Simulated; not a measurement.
Question: Cs (fcc (Cu type), Fm-3m) is relaxed with LDA (plane waves, PAW). What lattice parameters of the conventional cell result?

Answer: a = 7.294 Å.

The workflow started from a Materials Project entry (that database holds measured and hypothetical structures alike); the Crystallography Open Database files this formula in space group No. 225, but the cells were not matched. It is not the phase usual at ambient conditions (space group No. 229). The LDA relaxation kept the symmetry of its start; whether a distortion lowers the energy is not shown. Scalar-relativistic: spin–orbit coupling is off unless named, which matters more the heavier the elements.

Potentials: the later of the program's two PAW sets.
